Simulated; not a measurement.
CaTiO3 (cubic perovskite)

```
CaTiO3
1.0
    3.88214     0.00000     0.00000
    0.00000     3.88214     0.00000
    0.00000     0.00000     3.88214
Ca Ti O
1 1 3
Direct
  0.00000   0.00000   0.00000
  0.50000   0.50000   0.50000
  0.00000   0.50000   0.50000
  0.50000   0.50000   0.00000
  0.50000   0.00000   0.50000
```

Computed with PBE (plane waves to 420 eV, PAW, scalar-relativistic). DFPT wavenumbers on a 8×8×8 k mesh, in cm⁻¹; i marks imaginary ones, q is in fractions of the reciprocal vectors of the cell shown, and the three acoustic modes at Γ are left out. The non-analytic (LO-TO) term is not included, so polar modes at Γ have their transverse values. CaTiO3 is run without spin polarisation. CaTiO3 was relaxed with its symmetry unable to fall. This is a high-temperature form of CaTiO3.

Question: Does any mode at Γ, X = (0.5, 0.0, 0.0), M = (0.5, 0.5, 0.0), R = (0.5, 0.5, 0.5) come out imaginary?

Answer: Unstable at this level: the lowest mode is 200i cm⁻¹ at R = (0.5, 0.5, 0.5).

Question: Predict the phonon wavenumbers at Γ, X = (0.5, 0.0, 0.0), M = (0.5, 0.5, 0.0), R = (0.5, 0.5, 0.5).

Answer: 
```csv
q,wavenumbers (cm⁻¹)
Γ,"150i (×3), 155 (×3), 161 (×3), 557 (×3)"
"X = (0.5, 0.0, 0.0)","40 (×2), 83 (×2), 109 (×2), 195, 215, 255, 284 (×2), 520, 531 (×2), 779"
"M = (0.5, 0.5, 0.0)","190i, 30 (×2), 73, 108, 231 (×2), 280 (×2), 436, 484 (×2), 501, 535, 822"
"R = (0.5, 0.5, 0.5)","200i (×3), 94 (×3), 423 (×3), 431 (×3), 506 (×2), 858"
```
